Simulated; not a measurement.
The cell whose phonons are given is a generated cell of Sn: the first start was made by placing the elements on the sites of a structure type, and the end was not matched to a known phase here, so it may be hypothetical. Known forms of Sn include space group No. 141, 227.

Phonons of a relaxed structure of Sn by density-functional perturbation theory (low response-accuracy setting, no LO–TO term) at Γ and zone-boundary points with q components 0 or ½ of the primitive reciprocal vectors. Calculation: PBEsol (plane waves to 420 eV, PAW, scalar-relativistic). Γ-centred k-mesh 14×14×12, Fermi–Dirac smearing 0.05 eV. The values are rounded to 5 cm⁻¹; in metals and narrow-gap cells they move by 10 % and more with mesh and smearing.

```
Sn
1.0
    3.20431     0.00000     0.00000
   -1.60216     2.77502     0.00000
    0.00000     0.00000     3.02703
Sn
1
Cartesian
  0.00000   0.00000   0.00000
```

Space group P6/mmm (No. 191), AFLOW prototype A_hP1_191_a (A_f, as in Sn).

Problem. Is this structure dynamically stable at those wavevectors?

Solution. No instability shows at these points (nothing beyond 15i cm⁻¹, the threshold used here). Other wavevectors were not sampled, so this does not prove stability.

Problem. Give the phonon wavenumbers.

Solution. 
```json
[
 {"q": "Γ", "wavenumbers (cm⁻¹; i marks imaginary)": "0 (×3)"},
 {"q": "M (½, 0, 0)", "wavenumbers (cm⁻¹; i marks imaginary)": "20, 45, 125"},
 {"q": "A (0, 0, ½)", "wavenumbers (cm⁻¹; i marks imaginary)": "20 (×2), 150"},
 {"q": "L (½, 0, ½)", "wavenumbers (cm⁻¹; i marks imaginary)": "25, 95, 130"}
]
```

No spin polarisation in the result.
